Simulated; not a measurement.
Consider the following.

NaCl:
```cif
data_Cl4Na4
_chemical_formula_sum 'Na4 Cl4'
_space_group_name_H-M_alt 'Fm-3m'
_space_group_IT_number 225
_space_group_name_Hall '-F 4 2 3'
_cell_length_a 5.69588
_cell_length_b 5.69588
_cell_length_c 5.69588
_cell_angle_alpha 90.000
_cell_angle_beta 90.000
_cell_angle_gamma 90.000
loop_
_atom_site_label
_atom_site_type_symbol
_atom_site_symmetry_multiplicity
_atom_site_Wyckoff_symbol
_atom_site_fract_x
_atom_site_fract_y
_atom_site_fract_z
_atom_site_occupancy
Na1 Na 4 a 0.00000 0.00000 0.00000 1
Cl1 Cl 4 b 0.50000 0.50000 0.50000 1
```
(The calculation used a cell of 2 atoms; values per cell refer to that cell.)

This is the PBE-relaxed structure.

Task: All from the unnamed program at the PBE level (PAW), unless another level is named. Give the formation energy from the elements (no fitted shifts).

Result: -1.82 eV/atom.

Task: And the band gap?

Result: 5.00 eV (direct).

Task: Give the valence-band maximum.

Result: at Γ.

Symmetry was held in the PBE relaxation. The references are the lowest solids computed at this level, not always the standard phases (solids in place of the gases).

Potentials: the later of the program's two PAW sets.
